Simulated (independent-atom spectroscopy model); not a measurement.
**X-ray reflectivity of Ni / HfO₂ / WS₂ / InP / Si**

Simulated: specular X-ray reflectivity by Parratt recursion with Névot-Croce roughness and Henke factors; no beam divergence or background; θ is the grazing angle of incidence, not 2θ. Photon energy 17479.3 eV; layers from the top.

```csv
layer,density (g/cm³),thickness (nm),roughness of its top (nm)
Ni,8.6,5.4,0.88
HfO₂,8.94,12.9,0.23
WS₂,7.38,14.6,0.65
InP,4.67,4.65,0.68
Si,2.33,substrate,0.88
```

(θ (°), log₁₀ R): (0.060, -0.01), (0.070, -0.02), (0.080, -0.02), (0.090, -0.02), (0.100, -0.02), (0.110, -0.03), (0.120, -0.03), (0.130, -0.04), (0.140, -0.04), (0.150, -0.05), (0.160, -0.07), (0.170, -0.11), (0.180, -0.20), (0.190, -0.33), (0.200, -0.54), (0.210, -0.90), (0.220, -1.02), (0.230, -1.01), (0.240, -1.09), (0.250, -1.24), (0.260, -1.41), (0.270, -1.56), (0.280, -1.67), (0.290, -1.80), (0.300, -2.02), (0.310, -2.20), (0.320, -2.13), (0.330, -2.02), (0.340, -2.07), (0.350, -2.33), (0.360, -2.84), (0.370, -3.02), (0.380, -2.74), (0.390, -2.72), (0.400, -3.01), (0.410, -3.53), (0.420, -3.19), (0.430, -2.85), (0.440, -2.81), (0.450, -3.03), (0.460, -3.62), (0.470, -4.12), (0.480, -3.44), (0.490, -3.22), (0.500, -3.29), (0.510, -3.56), (0.520, -3.78), (0.530, -3.57), (0.540, -3.39), (0.550, -3.39), (0.560, -3.56), (0.570, -3.92), (0.580, -4.30), (0.590, -4.17), (0.600, -3.96), (0.610, -3.90), (0.620, -3.97), (0.630, -4.12), (0.640, -4.29), (0.650, -4.39)

The reflectivity stays below one half from 0.19° on. Away from its ends the grid shows 6 minima deeper than 0.02 in log₁₀ R, and log₁₀ R is -4.4 at 0.65°.
